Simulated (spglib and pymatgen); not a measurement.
Space group Pm-3m (No. 221); a = 5.1950 Å, b = 5.1950 Å, c = 5.1950 Å, α = 90.00°, β = 90.00°, γ = 90.00°

```
atom  site  symmetry       x       y       z
----  ----  --------  ------  ------  ------
Sr      3c    4/mm.m  0.0000  0.5000  0.5000
Sb      1a      m-3m  0.0000  0.0000  0.0000
N       1b      m-3m  0.5000  0.5000  0.5000
```

Q: List all atoms of the conventional cell.

A: 5 atoms, in fractional coordinates:

```tsv
atom	x	y	z
Sr	0.0000	0.5000	0.5000
Sr	0.5000	0.0000	0.5000
Sr	0.5000	0.5000	0.0000
Sb	0.0000	0.0000	0.0000
N	0.5000	0.5000	0.5000
```

Structure: Materials Project mp-7752, relaxed with DFT. Worked out with spglib and pymatgen to 0.01 Å.
